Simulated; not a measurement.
TaMo (rock salt), relaxed with PBE (plane waves, PAW): a = b = c = 5.3404 Å, α = β = γ = 90.00°.

| Property | Result |
|---|---|
| ΔH_f (eV/atom) | 1.01 |
| B₀ by P(V) fit (GPa) | 168 |

**Question.** The same phase is relaxed and computed with r²SCAN in the same code. What are the cell and these values now?

**Answer.** a = 5.3113 Å, b = 5.3113 Å, c = 5.3113 Å, α = 90.00°, β = 90.00°, γ = 90.00°.

ΔH_f (eV/atom): 1.07
B₀ by P(V) fit (GPa): 177

Typed or built starts, not in the databases checked: TaMo, rock salt. Unstable at this level: TaMo, rock salt with r²SCAN. All cells were relaxed under the symmetry of their starts (and spin orders); stability against distortions was not tested throughout. Named crystals with no word on spin ran without spin polarisation. Scalar-relativistic: spin–orbit coupling is off unless named, which matters more the heavier the elements.

Potentials: the earlier of the program's two PAW sets. The files were generated under PBE; for other functionals the program regenerates the frozen cores, and for LDA and PBEsol the local potential too.

The program is a plane-wave DFT code.

Formation energies count from the lowest solids of the elements computed at the same level, not from gases.
